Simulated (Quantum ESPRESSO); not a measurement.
```
CaClF
1.0
    3.91523     0.00000     0.00000
    0.00000     3.91523     0.00000
    0.00000     0.00000     6.70577
Ca Cl F
2 2 2
Direct
  0.00000   0.50000   0.80297
  0.50000   0.00000   0.19703
  0.50000   0.00000   0.64191
  0.00000   0.50000   0.35809
  0.50000   0.50000   0.00000
  0.00000   0.00000   0.00000
```
The cell was made here from a computed Materials Project entry: strained by -2 % along the unique axis and by +1 % across it, atoms relaxed (PBE without dispersion, pw.x of a modified build of Quantum ESPRESSO, symmetry kept). The parent is CaClF in P4/nmm; whether this form has been observed was not checked. Stability against distortions was not tested.

A lattice sum over point charges, one formal value an element (Ca +2, Cl -1, F -1), with no Sternheimer factor, costs far less than a self-consistent run. Taken along the main axis of each site's self-consistent tensor, it gives:

```json
[
 {"site": "Ca (atoms 1, 2)", "V along that axis, point charges (a.u.)": "-0.001"},
 {"site": "Cl (atoms 3, 4)", "V along that axis, point charges (a.u.)": "-0.004"},
 {"site": "F (atoms 5, 6)", "V along that axis, point charges (a.u.)": "0.002"}
]
```

Task: How do the values of the PAW reconstruction of the field gradient on a scalar-relativistic PBE ground state (Quantum ESPRESSO, JTH datasets) compare?

Result: 
```tsv
site	Vzz, PAW (a.u.)	PAW over point charges
Ca	0.042	–
Cl	-0.170	47
F	0.045	–
```
  Cores are frozen. Against all-electron runs on small test molecules, this scheme's |Vzz| missed by −3 to −9 % on Cl, −6 to +4 % (−29 % in KF) on F. Ca had no test against all-electron runs.
